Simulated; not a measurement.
# How the vibrations of NbRu change with volume

Level of theory: DFT PBEsol, scalar-relativistic, plane waves, PAW. Settings: 420 eV plane-wave cutoff, Γ-centred 14×14×14 mesh, Fermi-Dirac smearing of 0.15 eV. No spin polarisation. Phonons by linear response, acoustic sum rule imposed.

Equilibrium structure at this level:
```xyz
2
Lattice="3.1422 0.0000 0.0000 0.0000 3.1422 0.0000 0.0000 0.0000 3.1422" Properties=species:S:1:pos:R:3 pbc="T T T"
Nb    0.0000    0.0000    0.0000
Ru    1.5711    1.5711    1.5711
```

In a metal, frequencies depend on the k mesh and the smearing, soft modes most.


**Question.** Give the optical frequencies at Γ (cm⁻¹) at the three volumes and the mode Grüneisen parameters.

**Answer.**
```
0.98 V    V  1.02 V     γ  degeneracy
   149  138     127  4.02           3
```

**Question.** What pressures hold the two strained cells, and what bulk modulus follows?

**Answer.** 5.29 GPa at 0.98 V and -4.77 GPa at 1.02 V, so B = −dP/d ln V ≈ 252 GPa.

Time and hardware: 6 of the runs behind this took 3.6 to 48 s of wall time each (median 32 s), on one thread of Arm Neoverse V1. The hosts were shared with other jobs. The program was a development build.
